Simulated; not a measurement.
Al2O3:
```cif
data_Al8O12
_chemical_formula_sum 'Al8 O12'
_space_group_name_H-M_alt 'Cmc21'
_space_group_IT_number 36
_space_group_name_Hall 'C 2c -2'
_cell_length_a 9.70618
_cell_length_b 5.52979
_cell_length_c 4.94066
_cell_angle_alpha 90.000
_cell_angle_beta 90.000
_cell_angle_gamma 90.000
loop_
_space_group_symop_operation_xyz
  'x, y, z'
  '-x, -y, z+1/2'
  '-x, y, z'
  'x, -y, z+1/2'
  'x+1/2, y+1/2, z'
  '-x+1/2, -y+1/2, z+1/2'
  '-x+1/2, y+1/2, z'
  'x+1/2, -y+1/2, z+1/2'
loop_
_atom_site_label
_atom_site_type_symbol
_atom_site_symmetry_multiplicity
_atom_site_Wyckoff_symbol
_atom_site_fract_x
_atom_site_fract_y
_atom_site_fract_z
_atom_site_occupancy
Al1 Al 8 b 0.16781 0.16041 0.43124 1
O1 O 4 a 0.00000 0.21867 0.49116 1
O2 O 8 b 0.22138 0.11984 0.08704 1
```
(The calculation used a cell of 10 atoms; values per cell refer to that cell.)

Relaxed at zero pressure with plane-wave PAW PBEsol.

Question: The volume is raised by 3 % and shape and atoms relax at that volume. What pressure results, and how do the axes share the change?

Answer: -2.6 GPa; a 0.5 %, b 1.3 %, c 1.2 %; the energy rises by 3 meV/atom.

Question: The gap sampled on the k-mesh is 4.18 eV before. And after?

Answer: 4.02 eV.

Question: Give the new structure.

Answer: 
Space group Cmc2₁ (No. 36); a = 9.753 Å, b = 5.602 Å, c = 4.999 Å, α = 90.00°, β = 90.00°, γ = 90.00°

| atom | site | symmetry | x | y | z |
|---|---|---|---|---|---|
| Al | 8b | 1 | 0.1692 | 0.1571 | 0.4324 |
| O | 4a | m.. | 0.0000 | 0.2066 | 0.4813 |
| O | 8b | 1 | 0.2250 | 0.1186 | 0.0909 |

The phase is kept; no other phase was compared at this pressure.

Space group Cmc2_1. The first step of the workflow began from a Materials Project structure, measured or hypothetical; the Crystallography Open Database copy checked does not list it. It is not the phase usual at ambient conditions (space group No. 167). Symmetry was held in the PBEsol relaxation; its stability against distortions is not shown here.

Potentials: the later of the program's two PAW sets.
